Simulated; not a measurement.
Polymorphs of Se, each relaxed with PBEsol (plane waves, PAW):

A: diamond (Fd-3m)
a = 6.2212 Å, b = 6.2212 Å, c = 6.2212 Å, α = 90.00°, β = 90.00°, γ = 90.00°

```
atom  site  symmetry       x       y       z
----  ----  --------  ------  ------  ------
Se      8b      -43m  0.5000  0.5000  0.5000
```

B: trigonal Se type (P3_121)
a = 4.037 Å, b = 4.037 Å, c = 5.123 Å, α = 90.00°, β = 90.00°, γ = 120.00°

```
atom  site  symmetry       x       y       z
----  ----  --------  ------  ------  ------
Se      3b       .2.  0.7513  0.7513  0.5000
```

### Question
Rank these by energy per atom at 0 K (lowest first), as PBEsol gives it.

### Answer
B (+0 meV/atom), A (+538 meV/atom)

### Question
Give each one's gap.

### Answer
A no gap; B 0.39 eV.

Typed or built starts, not in the databases checked: A. Not the usual ambient phase: A. Weakly bound layers, chains or molecules computed without a dispersion correction, so cells and soft constants are ill determined: B. Unstable at this level: A. All cells were relaxed under the symmetry of their starts (and spin orders); stability against distortions was not tested throughout. Spin–orbit coupling is left out wherever it is not named.

Energies hold the estimated change up to a 700 eV cutoff; steps of a few meV lie near the error of the meshes.

Potentials: the earlier of the program's two PAW sets. The files were generated under PBE; for other functionals the program regenerates the frozen cores, and for LDA and PBEsol the local potential too.
